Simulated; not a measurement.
One stationary structure of WS₂. Level of theory: r2SCAN (plane waves to 500 eV, PAW, scalar-relativistic).

```xyz
6
Lattice="3.0342 0.0000 0.0000 -1.5171 2.6277 0.0000 0.0000 0.0000 14.9232" Properties=species:S:1:pos:R:3 pbc="T T T"
W      1.5171     0.8759    11.0827
S      0.0000     1.7518     4.4331
W      1.5171     0.8759     6.0160
S      0.0000     1.7518    12.7012
S      0.0000     1.7518     9.4743
S      1.5171     0.8759     1.0623
```

Task: Determine the symmetry and give the standard cell with its independent sites.

Result: Space group P3m1 (No. 156); a = 3.0342 Å, b = 3.0342 Å, c = 14.9232 Å, α = 90.00°, β = 90.00°, γ = 120.00°

| atom | site | symmetry | x | y | z |
|---|---|---|---|---|---|
| W | 1c | 3m. | 0.6667 | 0.3333 | 0.7426 |
| S | 1b | 3m. | 0.3333 | 0.6667 | 0.2971 |
| W | 1c | 3m. | 0.6667 | 0.3333 | 0.4031 |
| S | 1b | 3m. | 0.3333 | 0.6667 | 0.8511 |
| S | 1b | 3m. | 0.3333 | 0.6667 | 0.6349 |
| S | 1c | 3m. | 0.6667 | 0.3333 | 0.0712 |

Task: Give the shortest distances between elements (the closest pairs, up to four, under 3.6 Å).

Result: S–W 2.36 Å; W–W 3.03 Å; S–S 3.03 Å.

| Property | Value |
|---|---|
| Volume per atom | 19.83 Å³ |
| Band gap | zero (metallic) |
| Density of states at the Fermi level | about 0.38 states/eV/atom (0.05 eV Fermi–Dirac broadening, 18×18×4 k-mesh) |

The calculation was run without spin polarisation, so it does not test for magnetism.

The run could not lose the symmetry of its start.

It was reached from a copy, with one W and one S atom swapped, of a P6₃/mmc (No. 194) cell (AFLOW prototype AB2_hP6_194_c_f (C7, as in MoS2)), against which it lies +0.90 eV/atom.

The first start was generated by placing the elements on the sites of a structure type. Materials Project lists a structure of WS2 in the same space group, P3m1 (No. 156); the sites were not compared with it, nor with measured phases. Known forms of WS2 include space group No. 194.
